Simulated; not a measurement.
Cu3Sb in space group P6/mmm (No. 191; Sb on 1a, Cu on 1b, Cu on 2c), PBEsol in a plane-wave PAW code, all energies at zero smearing, with the estimated change up to a 700 eV cutoff added, with one set of potentials and settings (totals compare only within such a set). Cell of 4 atoms (1 Sb, 3 Cu): -26172.436 eV.

```tsv
element	reference phase	E (eV/atom)
Sb	R-3m, 2 atoms in the cell	-6408.1643
Cu	Fm-3m, 1 atoms in the cell	-6588.7834
```

Formation energy per atom, worked out: (-26172.436 − 1×(-6408.1643) − 3×(-6588.7834))/4 = 0.520 eV/atom (50 kJ per mol of atoms), at 0 K, without zero-point energy or fitted corrections.

The start of the workflow was typed in or built on a structure type; neither database checked (COD, Materials Project) lists it. Whether it is the stable phase at ambient conditions was not checked. The cell was relaxed with PBEsol under the symmetry of its start. At this level the phase is dynamically unstable (imaginary phonons). The run is not spin-polarised. Its formation energy is positive at this level, so the cell may be metastable or incomplete. The references are the lowest solids computed at this level, not always the standard phases. Spin–orbit coupling is left out wherever it is not named.

Potentials: the earlier of the program's two PAW sets. The files were generated under PBE; for other functionals the program regenerates the frozen cores, and for LDA and PBEsol the local potential too.
